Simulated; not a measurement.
How much do the gradients of NaYZnS3O12 depend on the method?

Cell: a computed structure from the Materials Project (it need not be an observed phase), taken as it stands.

Space group R3c:H (No. 161); a = 8.9542, c = 23.6462 Å, γ = 120.00°.

```
site  Wyckoff  site symmetry       x       y       z
  Na       6a             3.  0.0000  0.0000  0.5056
   Y       6a             3.  0.0000  0.0000  0.3521
  Zn       6a             3.  0.0000  0.0000  0.6513
   S      18b              1  0.6231  0.6562  0.4156
 O13      18b              1  0.1866  0.9709  0.6978
 O19      18b              1  0.8049  0.0165  0.3004
 O25      18b              1  0.1930  0.1674  0.5884
 O31      18b              1  0.7985  0.8133  0.4115
```

One atom of each set is listed; the run and its k-mesh use a cell of 36 atoms with edges of 9.43, 9.43, 9.43 Å.

First run. Level of theory: DFT, PBE, plane waves and PAW, scalar-relativistic, 420 eV cutoff, Γ-centred 3×3×3 k-points, Fermi–Dirac smearing 0.02 eV.

```tsv
site	V_zz (10²¹ V/m²)	η
Na	-0.62	0.00
Y	-0.26	0.00
Zn	-0.050	0.00
S	-1.14	0.16
O13	15.17	0.10
O19	13.57	0.03
O25	14.58	0.22
O31	13.92	0.11
```

Second run. The same atoms and settings, except that the functional is r2SCAN and the cutoff is 500 eV.

Problem. What does the second run give?

Solution. 

| site | V_zz | η | change of V_zz |
| --- | --- | --- | --- |
| Na | -0.62 | 0.00 | 0.00 |
| Y | -0.32 | 0.00 | -0.06 |
| Zn | -0.056 | 0.00 | -0.01 |
| S | -1.17 | 0.16 | -0.03 |
| O13 | 15.51 | 0.10 | +0.34 |
| O19 | 13.93 | 0.04 | +0.36 |
| O25 | 15.00 | 0.21 | +0.42 |
| O31 | 14.35 | 0.10 | +0.43 |

The largest change of V_zz is on O31, from 13.92 to 14.35. In per cent, |V_zz| changes by 0 on Na, +3 on S, +2 to +3 on O (all sites that start above 0.5).

The largest force is 0.5 eV/Å, so the atoms aren't at the calculated equilibrium and relaxing them would move these values. Without spin–orbit coupling (the program notes it for Y) the gradients can shift by some per cent, and by up to a factor of two, as the program warns.
For the second run: With these PAW files V_zz is typically within 2 to 3 % of all-electron values, but misses above 10 % occur on Zn.

Cost: of two timed runs behind this (inputs of 36 atoms), the shorter took 52 s of wall time and the longer 91 s, on one thread of Intel Xeon Platinum 8488C (Sapphire Rapids). Launch command: `dft run input.yaml --threads 1 --pin off --max-ram 2560MiB --backend cpu --events-out ev --progress --plain --runs-dir out`. The hosts were shared with other jobs. The program was a development build.
